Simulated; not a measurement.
HgBr:
```yaml
crystal:
  lattice:
    - [-2.33390, 2.33390, 5.63191]
    - [2.33390, -2.33390, 5.63191]
    - [2.33390, 2.33390, -5.63191]
  atoms:
    - { symbol: Hg, position: [0.88548, 0.88548, 0.00000] }
    - { symbol: Hg, position: [0.11452, 0.11452, 0.00000] }
    - { symbol: Br, position: [0.65668, 0.65668, 0.00000] }
    - { symbol: Br, position: [0.34332, 0.34332, 0.00000] }
```

Cartesian axes are those of the cell as given.

Task: Give the high-frequency dielectric tensor and the Born effective charge tensors of the independent atoms from DFPT, r²SCAN+D4 in a plane-wave PAW code.

Result: 
ε∞:
```
4.38  0.00  0.00
0.00  4.38  0.00
0.00  0.00  8.07
```
Z* of atom 1 (Hg), rows: field, columns: displacement, in e:
```
1.35  0.00  0.00
0.00  1.35  0.00
0.00  0.00  2.53
```
Z* of atom 3 (Br), rows: field, columns: displacement, in e:
```
-1.35   0.00   0.00
 0.00  -1.35   0.00
 0.00   0.00  -2.53
```

Static charges for comparison (Bader): Hg1 +0.45, Br3 -0.45 e. Born charges measure polarisation by displacement and can exceed these by far.

Space group I4/mmm. The workflow started from a Materials Project entry (that database holds measured and hypothetical structures alike); the Crystallography Open Database files this formula in space group No. 139, but the cells were not matched. Whether it is the stable phase at ambient conditions was not checked. The cell was relaxed with r²SCAN+D4 under the symmetry of its start; its stability against distortions is not shown here. Scalar-relativistic: spin–orbit coupling is off unless named, which matters more the heavier the elements.

Potentials: the later of the program's two PAW sets.
